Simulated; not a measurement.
CaHClO in space group P6_3mc (No. 186; Ca on 2b, H on 2a, Cl on 2b, O on 2a) under volume change, r²SCAN in a plane-wave PAW code, shape and atoms relaxed at each volume.

```
V (Å³/atom)  E − E(relaxed) (meV/atom)  P (GPa)  gap on the k-mesh (eV)
-----------  -------------------------  -------  ----------------------
14.442                            22.0     5.43                    6.60
14.918                             9.1     3.28                    6.43
15.394                               …        …                       …
15.870                             0.0     0.00                    6.12
16.347                               …        …                       …
16.823                             6.7    -2.04                    5.85
17.299                            13.6    -2.54                    5.73
```

Question: What belongs in the gaps?

Answer: 
- 15.394, E − E(relaxed) (meV/atom): 2.1
- 15.394, P (GPa): 1.48
- 15.394, gap on the k-mesh (eV): 6.27
- 16.347, E − E(relaxed) (meV/atom): 1.8
- 16.347, P (GPa): -1.18
- 16.347, gap on the k-mesh (eV): 5.98

Question: What does a third-order Birch–Murnaghan fit give for V₀, B₀ and B′?

Answer: V₀ = 15.87 Å³/atom, B₀ = 41.7 GPa, B′ = 7.1.

Question: How does the gap respond to pressure near equilibrium?

Answer: dE_g/d ln V ≈ -4.8 eV, so dE_g/dP = −(dE_g/d ln V)/B₀ ≈ 120 meV/GPa (for the gap sampled on this mesh).

The workflow started from a Materials Project entry (that database holds measured and hypothetical structures alike); the Crystallography Open Database copy checked does not list it. Whether it is the stable phase at ambient conditions was not checked. The r²SCAN relaxation kept the symmetry of its start; its stability against distortions is not shown here.

Potentials: the later of the program's two PAW sets.
